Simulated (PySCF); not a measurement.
C3H7NOSi (SMILES C[C@H]1OC=N[SiH2]1): properties at several levels of theory

```json
[
 {"quantity": "dipole moment", "value": "2.05 D", "level": "PBE/def2-TZVP, PySCF", "conditions": "[1]"},
 {"quantity": "dipole moment", "value": "2.05 D", "level": "PBE0/def2-TZVP, PySCF", "conditions": "[1]"},
 {"quantity": "highest occupied level", "value": "-6.24 eV", "level": "PBE/def2-TZVP, PySCF", "conditions": "[1]"},
 {"quantity": "highest occupied level", "value": "-7.66 eV", "level": "PBE0/def2-TZVP, PySCF", "conditions": "[1]"},
 {"quantity": "mean static polarisability", "value": "70.9 bohr³", "level": "PBE/def2-TZVP, PySCF", "conditions": "[1]"},
 {"quantity": "mean static polarisability", "value": "68.2 bohr³", "level": "PBE0/def2-TZVP, PySCF", "conditions": "[1]"},
 {"quantity": "orbital gap", "value": "5.12 eV", "level": "PBE/def2-TZVP, PySCF", "conditions": "[1]"},
 {"quantity": "orbital gap", "value": "7.61 eV", "level": "PBE0/def2-TZVP, PySCF", "conditions": "[1]"}
]
```

[1] gas phase, geometry B3LYP-D3(BJ)/def2-SVP.

Levels differ between rows, so values are not all on one footing.
